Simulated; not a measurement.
## InRh3: balancing the decomposition

Theory: DFT PBE, scalar-relativistic, plane waves, PAW. Settings: cutoff 420 eV, Γ-centred meshes spaced at most about 0.3 Å⁻¹, and about 0.25 Å⁻¹ or finer for metals (2π included), Gaussian smearing. Spin is collinear in cells that carry moments; the others ran without spin or lost their moments.

Energies over the elements count from the elements' standard structures at the same level, with no fitted energy shifts.

These are static total energies at zero pressure. The magnetic state reached may not be the lowest.

A trial structure of InRh3 (reached from: Mo3Pt type (Pm-3n); relaxed: space group Pm-3n (No. 223), a = 5.044 Å) has a formation energy of 0.108 eV/atom. At its composition the lowest mixture among the elements and 3 reference phases computed alike (others may be missing) consists of these:

```csv
phase,source,ΔE_f (eV/atom)
Rh (solid),element,-0.001
InRh (Pm-3m),COD,-0.395
```

The lowest database cell of Rh (-0.001) lies slightly below the reference, hence the non-zero entry.

Problem. Write the balanced decomposition and find its energy per atom, per formula unit and per mole of formula units.

Solution. Balancing In and Rh gives InRh3 → 2 Rh + InRh. The left side holds 4 atoms, and the products take 2/4 (Rh) and 2/4 (InRh) of them. The mixture therefore lies at 2/4 × (-0.001) + 2/4 × (-0.395) = -0.198 eV/atom. The reaction energy is -0.198 − (0.108) = -0.306 eV/atom. Times 4 atoms that is -1.224 eV per InRh3, and times 96.485 it is -118 kJ per mole of InRh3. Decomposition is downhill, so the trial structure is unstable against this mixture.
